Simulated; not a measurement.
## Profile along the As–Ga line in hypothetical GaAs (rock salt)

hypothetical GaAs (rock salt)

```
GaAs
1.0
    0.00000     2.65174     2.65174
    2.65174     0.00000     2.65174
    2.65174     2.65174     0.00000
As Ga
1 1
Direct
  0.00000   0.00000   0.00000
  0.50000   0.50000   0.50000
```

Fields along a shortest As–Ga line of a {100} plane (2.65 Å), from As to Ga, interpolated on the slice's grid (step about 0.1 Å). All values below come from PBEsol (plane waves to 420 eV, PAW, scalar-relativistic). k mesh 15×15×15. Near the nuclei the fields are pseudised (PAW); where an atom keeps semicore shells as valence, they peak there. GaAs was placed on the rocksalt prototype; in this space group it isn't among the measured cells at hand, so it is a hypothetical phase, unless it forms under other conditions; the measured ambient cells at hand have space group No. 216. GaAs was relaxed with its symmetry unable to fall.

```tsv
distance from As (Å)	valence electron density (e/Å³)	electron localisation function
0.00	33.86	x
0.13	29.80	x
0.27	20.45	x
0.40	11.14	x
0.53	5.03	0.43
0.66	2.10	0.58
0.80	1.00	0.66
0.93	0.62	0.68
1.06	0.47	0.68
1.19	0.38	0.66
1.32	0.33	0.59
1.46	0.32	0.46
1.59	0.36	0.33
1.72	0.46	0.29
1.86	0.70	0.27
1.99	1.32	0.20
2.12	3.38	0.11
2.25	9.78	x
2.38	24.08	x
2.52	42.85	x
2.65	52.02	x
```

x: too close to a nucleus for the ELF to mean much.

Density on the As–Ga line (2.65 Å) at its density minimum, 1.4 Å from As: 0.32 e/Å³. ELF at that point: 0.5. ELF maximum in the middle third of the As–Ga line: 0.68, 1.0 Å from As.
